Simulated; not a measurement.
**SrO as a free-standing sheet: computed properties**

SrO:
```xyz
4
Lattice="4.1714 0.0000 0.0000 -2.0857 3.6125 0.0000 0.0000 0.0000 31.0000" Properties=species:S:1:pos:R:3 pbc="T T F"
Sr     0.0000     2.4083    14.2055
O      2.0857     1.2042    14.3259
O      0.0000     2.4083    16.6741
Sr     2.0857     1.2042    16.7945
```
Free-standing layer in the xy plane with vacuum along z and no interaction between images.

Method: DFT-PBE with PAW potentials. Lattice and atoms are relaxed at this level; other levels are named.

**Structure**

```json
{
  "In-plane lattice": "a = 4.171 Å",
  "distance_between_the_outermost_nuclei": "2.59 Å"
}
```

**Electronic structure**

```json
{
 "band_gap": "1.99 eV (indirect)",
 "valence_band_maximum": "at K",
 "conduction_band_minimum": "at Γ",
 "Ionisation potential (Kohn–Sham)": "3.30 eV",
 "Electron affinity (Kohn–Sham)": "1.31 eV",
 "Electron effective mass, in the valley at Γ": "0.73 mₑ",
 "Hole effective mass, in the valley at K": "1.9 mₑ",
 "Electron effective mass with spin–orbit coupling, in the valley at Γ": "0.73 mₑ",
 "Hole effective mass with spin–orbit coupling, in the valley at K": "1.9 mₑ",
 "Gap with spin–orbit coupling": "1.98 eV"
}
```

Space group P-3m1. The layer was typed in or built on a layer type; whether it exists free-standing was not checked. The PBE relaxation kept the symmetry of its start; whether a distortion lowers the energy is not shown. Spin–orbit coupling is left out wherever it is not named.

Potentials: the later of the program's two PAW sets.
